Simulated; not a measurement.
An input:

Input:
```yaml
crystal:
  lattice:
    - [1.6102759828, -2.3326455985, 0.0]
    - [1.6102759828, 2.3326455985, 0.0]
    - [0.0, 0.0, 4.4479646081]
  atoms:
    - { symbol: Ta, position: [0.5, 0.5, 0.5] }
    - { symbol: Mo, position: [0.0, 0.0, 0.0] }
kpoints:
  mp_grid: { grid: [15, 15, 9] }
hamiltonian:
  xc: r2scan
  pseudopotentials: { kind: paw }
scf:
  occupations: { method: gaussian, width: 0.1 }
relax:
  f_tol: 0.01
  max_steps: 60
  cell: { stress_tol: 0.015 }
output: { eigenvalues: true }
```

Q: How many symmetry operations and irreducible k-points will the run report?

A: 8 operations, 320 of 2025 k-points.

Q: With a cutoff of 500 eV, how many plane waves at Γ?

A: 849.

It took roughly 120 core-seconds on shared server cores.

Space group Cmmm. The workflow started from a Materials Project entry (that database holds measured and hypothetical structures alike); the Crystallography Open Database copy checked does not list it. With Ta and Mo taken as one species the cell is a slightly distorted body-centred cubic lattice (close to Im-3m), so it may be an ordered model of a mixed-site phase. Whether it is the stable phase at ambient conditions was not checked. The cell was relaxed with r²SCAN under the symmetry of its start; whether a distortion lowers the energy is not shown. The run is not spin-polarised. Scalar-relativistic: spin–orbit coupling is off unless named, which matters more the heavier the elements.

Potentials: the later of the program's two PAW sets.

The program is a plane-wave DFT code.
